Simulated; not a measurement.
Here is the system:

IrO$_{2}$ (rutile)

```yaml
crystal:
  lattice:
    - [4.52926, 0.00000, 0.00000]
    - [0.00000, 4.52926, 0.00000]
    - [0.00000, 0.00000, 3.17980]
  atoms:
    - { symbol: Ir, position: [0.00000, 0.00000, 0.00000] }
    - { symbol: Ir, position: [0.50000, 0.50000, 0.50000] }
    - { symbol: O, position: [0.30843, 0.30843, 0.00000] }
    - { symbol: O, position: [0.80843, 0.19157, 0.50000] }
    - { symbol: O, position: [0.19157, 0.80843, 0.50000] }
    - { symbol: O, position: [0.69157, 0.69157, 0.00000] }
```

In this cell atom 3 (O, nearest neighbour Ir at 1.976 Å; its periodic images, 3.2 Å or more away, move with it) is moved by s towards the nearest neighbour, unit vector (-0.707, -0.707, 0.000); all other atoms and the cell stay fixed.

Calculation: PBE (plane waves to 420 eV, PAW, scalar-relativistic). k mesh 8×8×12 (Γ-centred), Fermi-Dirac smearing 0.05 eV. E stands for the smeared free energy. With partly filled bands, energies and forces of such displacements shift with the k mesh and the smearing. IrO2 is run without spin polarisation and with no Hubbard U. IrO2 was relaxed with its symmetry unable to fall. Spin-orbit coupling is left out, though Ir is heavy. The zero of ΔE is the undisplaced structure.

The scan covers s from -0.200 to 0.200 Å in 11 points.

Task: Is the energy the same for displacements of ±0.200 Å, and if not, which side lies higher?

Result: Not even: the positive side lies higher at ±0.200 Å. With its periodic images moving along, the atom's site symmetry in this cell is mm2.

Task: What is the force constant k = d²E/ds² of this move at s = 0?

Result: 28.3 eV/Å².

(For displaced atoms, the force is minus the slope of the energy, and its curvature is a force constant, which sets phonon frequencies.)
